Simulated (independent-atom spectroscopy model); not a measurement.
Electron backscattering and penetration of SrGe₃Ir

Material: SrGe₃Ir, density 8.147 g/cm³ (from a DFT-relaxed cell). Monte Carlo simulation with 6000 electron tracks, free-atom Dirac elastic cross sections and the Joy-Luo stopping power; no straggling, secondaries or channelling.

Input settings:

```yaml
task: "sem"
elements: ["Sr", "Ge", "Ir"]
counts: [1, 3, 1]
density: 8.147   # g/cm^3
beam_energy: [5, 7, 30]   # keV
tilt: 0   # deg
```

Beam tilt 0° from the normal.

| beam (keV) | backscatter coefficient | mean exit energy / beam energy | depth holding 99 % of tracks (nm) | median deposition depth (nm) | radius holding 90 % of exits (nm) |
| --- | --- | --- | --- | --- | --- |
| 5 | 0.37 | 0.73 | 140 | 41 | 68 |
| 7 | 0.37 | 0.72 | 220 | 68 | 110 |
| 30 | 0.41 | 0.74 | 2300 | 680 | 1200 |

Run: 1.5 s of CPU time on 1 thread of Intel(R) Xeon(R) Processor @ 2.60GHz (shared host), peak memory 0.87 GiB.
